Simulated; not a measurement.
Mg2SeS in space group P-4m2 (No. 115; Mg on 2g, Se on 1b, S on 1d) at seven volumes, DFT-LDA with PAW potentials, shape and atoms relaxed at each. One row is withheld.

```json
[
 {"V (Å³/atom)": "21.412", "P (GPa)": "?", "gap on the k-mesh (eV)": "?"},
 {"V (Å³/atom)": "22.118", "P (GPa)": "3.92", "gap on the k-mesh (eV)": "2.92"},
 {"V (Å³/atom)": "22.824", "P (GPa)": "1.81", "gap on the k-mesh (eV)": "2.84"},
 {"V (Å³/atom)": "23.530", "P (GPa)": "0.00", "gap on the k-mesh (eV)": "2.73"},
 {"V (Å³/atom)": "24.236", "P (GPa)": "-1.55", "gap on the k-mesh (eV)": "2.62"},
 {"V (Å³/atom)": "24.941", "P (GPa)": "-2.89", "gap on the k-mesh (eV)": "2.51"},
 {"V (Å³/atom)": "25.647", "P (GPa)": "-4.04", "gap on the k-mesh (eV)": "2.40"}
]
```

Question: Fit the shown pressures and predict the withheld one.

Answer: P = (3/2)B₀(x^(7/2) − x^(5/2))[1 + (3/4)(B′ − 4)(x − 1)] with x = (V₀/V)^(2/3). Least squares on the six rows gives V₀ = 23.531 Å³/atom, B₀ = 55.8 GPa, B′ = 4.05. At V = 21.412, x = 1.0649 and P = 6.38 GPa. The run itself gave 6.39 GPa.

Question: Do the same for the gap.

Answer: A parabola in y = ln(V/V₀) gives E_g = 2.73 + (-3.4)y + (-5)y² eV; at y = -0.0944 that is 3.01 eV. The run gave 2.98 eV.

The workflow started from a Materials Project entry (that database holds measured and hypothetical structures alike); the Crystallography Open Database copy checked does not list it. Its standing as an ambient phase is unchecked. The cell was relaxed with LDA under the symmetry of its start; phonons on a q-mesh show no instability. Scalar-relativistic: spin–orbit coupling is off unless named, which matters more the heavier the elements.

Potentials: the later of the program's two PAW sets.
